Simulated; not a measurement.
MgSe:
```cif
data_Mg2Se2
_chemical_formula_sum 'Mg2 Se2'
_space_group_name_H-M_alt 'P63mc'
_space_group_IT_number 186
_space_group_name_Hall 'P 6c -2c'
_cell_length_a 4.22189
_cell_length_b 4.22189
_cell_length_c 6.81468
_cell_angle_alpha 90.000
_cell_angle_beta 90.000
_cell_angle_gamma 120.000
loop_
_atom_site_label
_atom_site_type_symbol
_atom_site_symmetry_multiplicity
_atom_site_Wyckoff_symbol
_atom_site_fract_x
_atom_site_fract_y
_atom_site_fract_z
_atom_site_occupancy
Mg1 Mg 2 b 0.66667 0.33333 0.49819 1
Se1 Se 2 b 0.33333 0.66667 0.37681 1
```

Relaxed at zero pressure with the unnamed program at the r²SCAN level (PAW).

**Question.** The volume is lowered by 9 % and shape and atoms relax at that volume. What pressure results, and how do the axes share the change?

**Answer.** 5.6 GPa; a -2.9 %, b -2.9 %, c -3.5 %; the energy rises by 39 meV/atom.

**Question.** The gap sampled on the k-mesh is 3.35 eV before. And after?

**Answer.** 3.79 eV.

**Question.** Give the new structure.

**Answer.** 
Space group P6₃mc (No. 186); a = b = 4.099 Å, c = 6.579 Å, α = β = 90.00°, γ = 120.00°

```
atom  site  symmetry       x       y       z
----  ----  --------  ------  ------  ------
Mg      2b       3m.  0.6667  0.3333  0.4974
Se      2b       3m.  0.3333  0.6667  0.3776
```

The phase is kept; no other phase was compared at this pressure.

Space group P6_3mc (wurtzite). The workflow started from a Materials Project entry (that database holds measured and hypothetical structures alike); the Crystallography Open Database copy checked does not list it. COD files the formula under space group No. 225, so this cell is another polymorph or a model. Its standing as an ambient phase is unchecked. The cell was relaxed with r²SCAN under the symmetry of its start; whether a distortion lowers the energy is not shown. Spin–orbit coupling is left out wherever it is not named.

Potentials: the later of the program's two PAW sets.
